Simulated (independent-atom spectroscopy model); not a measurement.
## Simulated characterisation of SrZn₂Sb₂

Density 5.668 g/cm³ (from a cell in the Crystallography Open Database); formula mass 462 g/mol; mass fractions Sr 19.0 %, Zn 28.3 %, Sb 52.7 %.

**X-ray fluorescence.** Simulated primary fluorescence of a thick homogeneous sample (Sherman equation, xraylib cascade cross sections); no secondary enhancement or detector response. Only a fixed set of main lines is modelled (Kα, Kβ; from Sc Lℓ, Lη, Lα, Lβ1-4,6,15, Lγ1-3; from Gd Mα and Mβ, which are rough), and Siegbahn partners within 80 eV are merged at their weighted mean. Lines under 1 keV or 0.3 % are left out.

Conditions: 22.163 keV photons, incidence 30°, take-off 60° from the surface.

```
energy (keV)  assignment  relative intensity  depth (μm)
       3.604    Sb Lα1,2                0.92         2.6
       3.844      Sb Lβ1                0.55         3.0
       3.915    Sb Lβ3,4                0.50         3.2
       8.631    Zn Kα1,2                35.8         8.0
       9.572    Zn Kβ1,3                 6.0         9.8
      14.142    Sr Kα1,2               100.0          14
      15.832    Sr Kβ1,3                18.6          17
      16.085      Sr Kβ2                 2.4          17
```

The depth is the 1/e sampling depth of each line in this geometry.

**Photoelectron survey.** Peak areas are calculated for a homogeneous solid (computed cross sections, dipole angular factors, TPP-2M paths, tabulated binding energies of the elements, no chemical shifts). The TPP-2M gap parameter is set to 0, which shortens the paths if the solid is an insulator. Listed are full shells bound by more than 14 eV, with kinetic energy above 150 eV and area above 1 % of the strongest (a doublet is listed only if both partners pass the cuts on binding and kinetic energy, and then whole if its stronger partner passes 1 %); Auger lines and the 2s levels of N, O and F are left out, and shallow levels are bands in real solids.

Conditions: photon energy 1486.7 eV, 45° between source and analyser.

```csv
binding energy (eV),assignment,relative intensity
20.1,Sr 4p3/2,2.0
21.6,Sr 4p1/2,1.1
32.1,Sb 4d5/2,15.5
33.3,Sb 4d3/2,10.8
38.9,Sr 4s,1.1
88.6,Zn 3p3/2,14.7
91.4,Zn 3p1/2,7.7
95.6,Sb 4p,22.0
134.2,Sr 3d5/2,12.1
136.0,Sr 3d3/2,8.3
139.8,Zn 3s,7.5
153.2,Sb 4s,6.0
270.0,Sr 3p3/2,15.3
280.3,Sr 3p1/2,7.9
358.7,Sr 3s,5.9
528.2,Sb 3d5/2,100.0
537.5,Sb 3d3/2,68.6
766.4,Sb 3p3/2,47.4
812.7,Sb 3p1/2,22.0
940.0,Sb 3s,12.6
1021.8,Zn 2p3/2,67.6
1044.9,Zn 2p1/2,33.8
1196.2,Zn 2s,14.1
```

**Electron-excited X-ray lines.** Calculated thin-foil intensities (RBEB ionisation, xraylib yields and rates) for an ideal detector. Only a fixed set of main lines is modelled (Kα, Kβ; from Sc Lℓ, Lη, Lα, Lβ1-4,6,15, Lγ1-3; from Gd Mα and Mβ, which are rough), and Siegbahn partners within 80 eV are merged at their weighted mean. Lines under 0.5 % are left out.

Conditions: 200 keV beam, spectrum up to 10 keV.

```
energy (keV)  assignment  relative intensity
       0.884       Zn Lℓ                 5.2
       0.907       Zn Lη                 1.8
       1.012    Zn Lα1,2                92.2
       1.035      Zn Lβ1                35.9
       1.107    Zn Lβ3,4                 4.8
       1.582       Sr Lℓ                 2.0
       1.649       Sr Lη                0.73
       1.806    Sr Lα1,2                49.2
       1.872      Sr Lβ1                21.1
       1.943    Sr Lβ3,4                 2.9
       3.188       Sb Lℓ                 3.8
       3.437       Sb Lη                 1.2
       3.604    Sb Lα1,2               100.0
       3.844      Sb Lβ1                43.7
       3.915    Sb Lβ3,4                16.8
       3.980      Sb Lβ6                0.78
       4.101   Sb Lβ2,15                12.6
       4.349      Sb Lγ1                 5.6
       4.600    Sb Lγ2,3                 3.4
       8.631    Zn Kα1,2                86.4
       9.572    Zn Kβ1,3                11.8
```

**Photon attenuation.** Computed as the mass-weighted sum of elemental attenuation coefficients from the Elam tables.

| hν (keV) | μ/ρ (cm²/g) | half-value layer (mm) | photo (%) | coherent (%) | incoherent (%) |
| --- | --- | --- | --- | --- | --- |
| 10 | 154.8 | 0.00790 | 98.5 | 1.4 | 0.0 |
| 15 | 52.88 | 0.0231 | 97.1 | 2.7 | 0.2 |
| 49 | 8.164 | 0.150 | 95.3 | 3.3 | 1.4 |
| 59.54 | 4.832 | 0.253 | 93.5 | 4.0 | 2.5 |
| 80 | 2.192 | 0.558 | 89.2 | 5.3 | 5.4 |
| 300 | 0.1444 | 8.47 | 30.4 | 7.2 | 62.4 |
| 511 | 0.08837 | 13.8 | 12.1 | 4.2 | 83.7 |
| 613 | 0.07803 | 15.7 | 8.7 | 3.3 | 87.9 |
| 661.7 | 0.07430 | 16.5 | 7.7 | 3.0 | 89.3 |
| 679 | 0.07311 | 16.7 | 7.3 | 2.9 | 89.7 |
